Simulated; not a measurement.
**Guessed and relaxed cells of BN**

The guess for BN was made by a generator: sheets of the FeN type as a bilayer (elements of the layers in order: BN (FeN type), BN (FeN type)). A sheet's type names the database crystal that the layer was cut from. Its size is a rough estimate.

The sheet is periodic along a and b; c holds vacuum. Symmetry isn't written into the files.

start.cif

```cif
data_structure
_symmetry_space_group_name_H-M 'P 1'
_symmetry_Int_Tables_number 1
_cell_length_a 2.3832
_cell_length_b 2.3832
_cell_length_c 18.0000
_cell_angle_alpha 90.000
_cell_angle_beta 90.000
_cell_angle_gamma 120.000
_cell_volume 88.54
loop_
_atom_site_label
_atom_site_type_symbol
_atom_site_fract_x
_atom_site_fract_y
_atom_site_fract_z
_atom_site_occupancy
B1 B 0.00000 0.00000 0.41500 1
B2 B 0.66667 0.33333 0.58500 1
N1 N 0.66667 0.33333 0.39452 1
N2 N 0.00000 0.00000 0.60548 1
```

These are results of DFT PBE+D3(BJ), scalar-relativistic, plane waves, PAW, not measurements. Cutoff 420 eV, Gaussian smearing, Γ-centred meshes. The steps can't lower the symmetry of their start. No spin polarisation.

end.cif

```cif
data_structure
_symmetry_space_group_name_H-M 'P 1'
_symmetry_Int_Tables_number 1
_cell_length_a 2.5078
_cell_length_b 2.5078
_cell_length_c 31.3945
_cell_angle_alpha 90.000
_cell_angle_beta 90.000
_cell_angle_gamma 120.000
_cell_volume 170.99
loop_
_atom_site_label
_atom_site_type_symbol
_atom_site_fract_x
_atom_site_fract_y
_atom_site_fract_z
_atom_site_occupancy
B1 B 0.00000 0.00000 0.23325 1
B2 B 0.66667 0.33333 0.34010 1
N1 N 0.66667 0.33333 0.23320 1
N2 N 0.00000 0.00000 0.34015 1
```

The symmetry stays p-3m1 (No. 72). The area per atom grows by 10.7 %, from 1.2 to 1.4 Å². The shortest distance goes from 1.42 Å (B–N) to 1.45 Å (B–N). The energy falls by about 0.62 eV/atom (the start's value is from the coarse mesh). The program sets the height of the box itself, so the height of the cell differs between start and end.

```json
{
  "Layer group": "p-3m1 (No. 72)",
  "In-plane cell": "a = 2.508 Å, b = 2.508 Å, γ = 120.0°",
  "Area per atom": "1.36 Å²",
  "Thickness between the outermost nuclei": "3.36 Å",
  "Energy over the elements": "−1.244 eV/atom",
  "Gap on the 12×12×1 mesh of the 4-atom cell": "4.51 eV"
}
```

Formation energies are uncorrected and refer to the elements' standard structures at the same level (N₂ as a molecule). A negative formation energy is needed for stability but isn't enough: competing phases decide.

The last run used Gaussian smearing of 0.02 eV. Kohn–Sham gaps at this level usually fall short of measured ones. A later test with randomly moved atoms came back to the same energy, though modes that don't fit the test's cell weren't probed. In all, the 3 runs took 55 s on 1 thread of Intel(R) Xeon(R) Processor @ 2.70GHz, with other jobs on the host.
